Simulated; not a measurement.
# How far is this BP2 from the hull?

These are results of an electronic-structure code, DFT PBE, scalar-relativistic, plane waves, PAW, not measurements. All cells share a 420 eV cutoff and Γ-centred k meshes spaced about 0.3 Å⁻¹ or finer (0.25 for metals, 2π included). No spin polarisation.

The zero of energy is the elements' standard structures at the same level; no fitted shifts are applied. The references include black phosphorus.

Temperature and zero-point effects are left out. Weakly bound directions are ill-defined at this level, which has no dispersion term (BP2 P3m1). The reference form of P is held partly by dispersion forces, which this level lacks.

The competitors are the elements and 2 reference phases of this chemical system (from databases or known types: B6P, BP), relaxed at the same level; other known phases may be missing.

The candidate was reached from: a cell proposed by chemical analogy.

```cif
data_structure
_symmetry_space_group_name_H-M 'P3m1'
_symmetry_Int_Tables_number 156
_cell_length_a 3.2635
_cell_length_b 3.2635
_cell_length_c 8.8692
_cell_angle_alpha 90.000
_cell_angle_beta 90.000
_cell_angle_gamma 120.000
_cell_volume 81.80
loop_
_atom_site_label
_atom_site_type_symbol
_atom_site_symmetry_multiplicity
_atom_site_Wyckoff_symbol
_atom_site_fract_x
_atom_site_fract_y
_atom_site_fract_z
_atom_site_occupancy
B1 B 1 a 0.00000 0.00000 0.33698 1
B2 B 1 c 0.66667 0.33333 0.04195 1
P1 P 1 a 0.00000 0.00000 0.55974 1
P2 P 1 c 0.66667 0.33333 0.26489 1
P3 P 1 b 0.33333 0.66667 0.96937 1
P4 P 1 c 0.66667 0.33333 0.69407 1
```

Question: Is it stable, and against what?

Answer: Not stable. Its formation energy is -0.109 eV/atom. The lowest competing mixture at this composition is this:

| phase | space group | source | share of atoms | ΔE_f (eV/atom) |
| --- | --- | --- | --- | --- |
| P | - | element | 0.3333 | -0.0005 |
| BP | F-43m (No. 216) | Materials Project | 0.6667 | -0.429 |

The lowest database cell of P (-0.0005) lies slightly below the reference, hence the non-zero entry.

The mixture lies at -0.286 eV/atom, and the candidate lies 177 meV/atom above it (178 meV/atom from unrounded values). The candidate matches no cell in the subsets of the Crystallography Open Database and the Materials Project at hand. It is metastable at best. Phonons aren't part of this comparison. It holds P–P nets (shortest 2.23 Å).
